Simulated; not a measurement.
Input file for the program:

Input:
```yaml
crystal:
  lattice:
    - [1.4469711261, 0.8354091691, 5.4655006612]
    - [-1.4469711261, 0.8354091691, 5.4655006612]
    - [0.0, -1.6708183383, 5.4655006612]
  atoms:
    - { symbol: Cd, position: [0.0, 0.0, 0.0] }
    - { symbol: Si, position: [0.5, 0.5, 0.5] }
    - { symbol: N, position: [0.7737380248, 0.7737380248, 0.7737380248] }
    - { symbol: N, position: [0.2262619752, 0.2262619752, 0.2262619752] }
kpoints:
  mp_grid: { grid: [11, 11, 11] }
basis: { xc_grid: 2 }
hamiltonian:
  xc: pbesol
  pseudopotentials: { paw: { folder: ./paw }, kind: paw }
scf:
  occupations: { method: gaussian, width: 0.01 }
relax:
  f_tol: 0.002
  max_steps: 60
  cell: { stress_tol: 0.03 }
output: { eigenvalues: true }
```

Output (shortened):

```
basis.fft_grid_basis auto: the FFT boxes are laid along the combinations [[1, 0, -1], [0, 1, -1], [0, 0, 1]] of the cell's own vectors, 2.894, 2.894 and 5.715 …
Pseudopotential: Cd, paw, valence charge 20
Pseudopotential: Si, paw, valence charge 4
Pseudopotential: N, paw, valence charge 5
Functional definition: PBEsol
Crystal: 4 atoms, lattice volume = 39.641 Å³
Basis set: ecut = 420 eV, 781 PW (Γ), FFT grids on a1−a3, a2−a3, a3, exchange–correlation on 40×40×80 points (8 copies of the dense FFT grid, shifted against one another)
Bands: 21, of which v1, the nominal top of the filled ones, is band 17 counted from 1 (16 counted from 0)
Symmetry: 12 space group operations
Space group: R-3m (ITA 166), of the structure as read, at distance tolerance 3.4e-5 Å
k-points: 146 of 1331
SCF iter   1: F=—  HF=-9564.520798 eV  |F-HF|=—  |Δ(HF+E_count)|=         —  Δρ=8.45e-2  dr2=2.90e0  ethr=3.10e-3  ⟨swp⟩=5.9  Hψ=14111  notcnv=0
preconditioner: auto → none
SCF iter   2: F=—  HF=-9563.689527 eV  |F-HF|=—  |Δ(HF+E_count)|=   8.31e-1  Δρ=3.16e-2  dr2=3.06e-1  ethr=3.10e-3  ⟨swp⟩=3.0  Hψ=6977  notcnv=0
SCF iter   3: F=—  HF=-9563.636821 eV  |F-HF|=—  |Δ(HF+E_count)|=   5.27e-2  Δρ=1.38e-2  dr2=3.89e-2  ethr=8.99e-4  ⟨swp⟩=2.9  Hψ=5838  notcnv=0
SCF iter   4: F=—  HF=-9563.634550 eV  |F-HF|=—  |Δ(HF+E_count)|=   2.27e-3  Δρ=3.14e-3  dr2=2.74e-3  ethr=1.15e-4  ⟨swp⟩=2.6  Hψ=4758  notcnv=0
SCF iter   5: F=—  HF=-9563.634521 eV  |F-HF|=—  |Δ(HF+E_count)|=   2.88e-5  Δρ=4.74e-4  dr2=1.00e-4  ethr=8.07e-6  ⟨swp⟩=2.3  Hψ=4524  notcnv=0
SCF iter   6: F=—  HF=-9563.634493 eV  |F-HF|=—  |Δ(HF+E_count)|=   2.84e-5  Δρ=1.11e-4  dr2=1.62e-6  ethr=2.95e-7  ⟨swp⟩=2.0  Hψ=4697  notcnv=0
SCF iter   7: F=—  HF=-9563.634509 eV  |F-HF|=—  |Δ(HF+E_count)|=   1.60e-5  Δρ=2.06e-5  dr2=5.91e-8  ethr=2.94e-10  ⟨swp⟩=6.1  Hψ=13930  notcnv=0
SCF iter   8: F=-9563.634509 eV  HF=-9563.634509 eV  |F-HF|=2.55e-11  |Δ(HF+E_count)|=   1.13e-8  Δρ=1.33e-6  dr2=2.69e-10  ethr=1.74e-10  ⟨swp⟩=2.2  Hψ=10580  notcnv=0
SCF 1 converged in 8 iterations: F = -9563.634509 eV  dr2 = 2.69e-10
relax step   1: F+E_penalty+E_count = -9563.63450900 eV  Δ(F+E_penalty+E_count) = +0.000e0 eV  max|allowed force component| = 1.427e-3 eV/Å  Δτ_max = 0.0000 Å  P = +0.015 GPa  Ω = 39.641 Å³  (8 SCF iters, dr2 threshold 1.00e-7 eV, accepted)
Crystal: 4 atoms, lattice volume = 39.641 Å³
iter 1 solved again at ethr=1.26e-7 eV; its pass at ethr=3.10e-3 eV (dr2=4.28e-5 eV) is discarded
SCF iter   1: F=—  HF=-9563.634481 eV  |F-HF|=—  |Δ(HF+E_count)|=         —  Δρ=1.63e-6  dr2=7.41e-10  ethr=1.26e-7  ⟨swp⟩=3.0  Hψ=23286  notcnv=0
preconditioner: auto → none
SCF iter   2: F=—  HF=-9563.634509 eV  |F-HF|=—  |Δ(HF+E_count)|=   2.80e-5  Δρ=8.09e-7  dr2=3.65e-10  ethr=2.18e-12  ⟨swp⟩=3.4  Hψ=6926  notcnv=0
SCF iter   3: F=—  HF=-9563.634509 eV  |F-HF|=—  |Δ(HF+E_count)|=  6.00e-11  Δρ=4.98e-7  dr2=3.68e-11  ethr=1.07e-12  ⟨swp⟩=2.0  Hψ=3752  notcnv=0
iter 4 did not close the SCF: its close was put off for the readings that it lacked (scf_convergence_deferred on its scf_iter line)
SCF iter   4: F=-9563.634509 eV  HF=-9563.634509 eV  |F-HF|=3.64e-12  |Δ(HF+E_count)|=  1.64e-11  Δρ=9.38e-8  dr2=3.49e-12  ethr=1.00e-12  ⟨swp⟩=1.0  Hψ=3066  notcnv=0
iter 5 did not close the SCF: its close was put off for the readings that it lacked (scf_convergence_deferred on its scf_iter line)
SCF iter   5: F=-9563.634509 eV  HF=-9563.634509 eV  |F-HF|=3.64e-12  |Δ(HF+E_count)|=    0.00e0  Δρ=4.04e-8  dr2=7.26e-13  ethr=1.00e-12  ⟨swp⟩=1.0  Hψ=3066  notcnv=0
iter 6 did not close the SCF: its close was put off for the readings that it lacked (scf_convergence_deferred on its scf_iter line)
SCF iter   6: F=-9563.634509 eV  HF=-9563.634509 eV  |F-HF|=1.82e-12  |Δ(HF+E_count)|=  1.82e-12  Δρ=2.26e-8  dr2=2.37e-13  ethr=1.00e-12  ⟨swp⟩=1.0  Hψ=3066  notcnv=0
iter 7 did not close the SCF: its close was put off for the readings that it lacked (scf_convergence_deferred on its scf_iter line)
SCF iter   7: F=-9563.634509 eV  HF=-9563.634509 eV  |F-HF|=3.64e-12  |Δ(HF+E_count)|=  1.82e-12  Δρ=7.07e-9  dr2=1.68e-14  ethr=1.00e-12  ⟨swp⟩=1.0  Hψ=3066  notcnv=0
SCF iter   8: F=-9563.634509 eV  HF=-9563.634509 eV  |F-HF|=1.82e-12  |Δ(HF+E_count)|=  1.82e-12  Δρ=8.07e-10  dr2=3.58e-16  ethr=1.00e-12  ⟨swp⟩=2.9  Hψ=8801  notcnv=0
SCF 2 converged in 8 iterations: F = -9563.634509 eV  dr2 = 3.58e-16
relax step   2: F+E_penalty+E_count = -9563.63450900 eV  Δ(F+E_penalty+E_count) = -5.457e-11 eV  max|allowed force component| = 1.423e-3 eV/Å  Δτ_max = 0.0000 Å  P = +0.015 GPa  Ω = 39.641 Å³  stress off target by 1.94e-2 GPa  SCF on the basis re-selected at …
basis re-selected at this cell: Δ(F+E_penalty+E_count) = -5.457e-11 eV, ΔP =  0.000 GPa vs the last step
the relaxation is at rest under the 12 symmetry operations that the run kept from its start: a minimum is not shown …
SCF converged after 8 iterations
Stability not checked: this state was not tested for a lower state beside it, because too few of the mixer's solves of this state at the end of the SCF gave a …
Free energy (F): -9563.634509 eV
Harris-Foulkes:  -9563.634509 eV  (|F-HF|=1.82e-12)
Internal energy: -9563.634509 eV  (E = F + TS)
E sigma→0 (E₀):  -9563.634509 eV
Fermi energy:    15.478783 eV
--- Per-component energies (eV) ---
  E_band       = -267.718714
  E_kinetic    = 747.156231
  E_local      = -3546.794394  (includes V_loc(G=0)·N_el)
  E_nonlocal   = 214.582651
  E_hartree    = 1657.236072
  E_xc         = -332.607276
  E_vxc        = -398.236172  (∫ρ·V_xc dr)
  E_paw        = -4773.911209  (= ΣΔE_a)
  E_vpaw       = -598.901351  (= ΣTr[D̂ρ^β])
  E_aug_tail   = 0.002178  (compensation charges beyond the density's cutoff)
  E_ewald      = -3529.728481
  E_core_change = 0.429719  (= ΣΔE_core)
  E_smearing   =  0.000000  (= −TS)
  E_closure    =  0.000000  (closes the sum)
  Σ components = -9563.634509   (vs F -9563.634509, Δ=0.00e0)
  [band-id]    e_kinetic+e_local+e_nonlocal+2·e_hartree+e_vxc+e_vpaw+e_augmentation_tail = -267.718714   (vs E_band -267.718714, Δ=3.67e-7)
--- Forces (eV/Å), atoms counted from 1 ---
  atom   1  Cd     0.00000000     0.00000000     0.00000000
  atom   2  Si     0.00000000     0.00000000     0.00000000
  atom   3  N      0.00000000     0.00000000    -0.00142254
  atom   4  N      0.00000000     0.00000000     0.00142254
  max |Σ_I F_I| component: 4.34e-19 eV/Å
--- Stress (GPa, compression-positive) ---
        0.012792       0.000000       0.000000
        0.000000       0.012792       0.000000
        0.000000       0.000000       0.019357
  P = ⅓ Tr σ = 0.0150 GPa (0.150 kbar)
--- Band table (eV; the first three rows and the last of 146) ---
  k-point 0: bands = ["-87.2660", "-48.3879", "-48.3879", "-48.2851", "-3.3668", "0.4710", "5.1133", "6.1279", "6.1279", "7.0284", "7.0284", "7.0925", "13.4256", "13.5522", "13.5522", "14.1038", "14.1038", "16.1216", "20.3105", "21.8354", "24.1162"]
  k-point 1: bands = ["-87.2655", "-48.3942", "-48.3895", "-48.2844", "-3.2133", "0.5385", "5.2709", "6.0826", "6.2208", "6.9626", "7.0000", "7.2025", "12.2983", "13.2239", "13.3314", "14.0718", "14.2111", "16.5677", "20.8082", "21.7515", "24.4285"]
  k-point 2: bands = ["-87.2641", "-48.4110", "-48.3938", "-48.2825", "-2.7623", "0.7283", "5.5298", "6.1005", "6.4779", "6.7714", "6.9242", "7.5858", "10.5559", "12.1103", "12.6680", "14.1935", "14.2375", "17.1024", "21.1707", "22.0671", "25.0586"]
  k-point 145: bands = ["-87.2655", "-48.3942", "-48.3895", "-48.2844", "-3.0452", "-0.0049", "5.5886", "6.0621", "6.2225", "6.8398", "7.0108", "9.3151", "9.9240", "12.7596", "13.0209", "13.8357", "14.4047", "18.5495", "20.5216", "21.5286", "23.7825"]
--- Relaxed structure (1 steps of the walk, 1 accepted, 1 SCFs on fresh bases) ---
  F+E_penalty+E_count = -9563.63450900 eV   max|allowed force component| = 1.423e-3 eV/Å   (the final SCF, on the basis selected at the relaxed cell)
  cell:  # Å, volume = 39.6406 Å³
    - [1.446971126073917, 0.8354091691317252, 5.465500661202547]
    - [-1.446971126073917, 0.8354091691317252, 5.465500661202547]
    - [0.0, -1.6708183383134514, 5.4655006611949055]
  atoms:
    - { symbol: Cd, position: [0.0, 0.0, 0.0] }
    - { symbol: Si, position: [0.5, 0.5, 0.5] }
    - { symbol: N, position: [0.7737380248, 0.7737380248, 0.7737380248] }
    - { symbol: N, position: [0.22626197519999997, 0.22626197519999997, 0.2262619752] }
```

Cost: around 30 core-seconds (rough) on shared cores.

The start of the workflow was typed in or built on a structure type; neither database checked (COD, Materials Project) lists it. Its standing as an ambient phase is unchecked. Symmetry was held in the PBEsol relaxation; whether a distortion lowers the energy is not shown. Scalar-relativistic: spin–orbit coupling is off unless named, which matters more the heavier the elements.

Potentials: the earlier of the program's two PAW sets. The files were generated under PBE; for other functionals the program regenerates the frozen cores, and for LDA and PBEsol the local potential too.

The program is a plane-wave DFT code.
